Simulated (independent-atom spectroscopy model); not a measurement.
Calculated for a thin film: kinematic factor at the mean atomic weight, Rutherford cross section in the laboratory frame with L'Ecuyer screening, area = atoms × cross section. Energy loss, isotope splitting and nuclear resonances are left out, resolution is ideal, and atoms about as light as the ion give no peak. Conditions: 2.3 MeV ⁴He ions, scattering angle 160°.

Q: Which composition gives this spectrum?

```
energy (keV)  relative intensity
         853                 3.8
        1741                11.1
        2046               100.0
```

In this model the signal per atom, relative to the largest, is 0.0189 for the peak at 853, 0.223 for the peak at 1741, 1.00 for the peak at 2046.

A. Cs₄Fe₂O₅
B. Cs₂FeO₄
C. Cs₄FeO₃
D. Cs₃FeO₃

A: B. Assignments: 853 O, 1741 Fe, 2046 Cs. Intensity over signal per atom gives O 3.8/0.0189 ≈ 200, Fe 11.1/0.223 ≈ 50, Cs 100.0/1.00 ≈ 100, in the ratio 4 : 1 : 2.
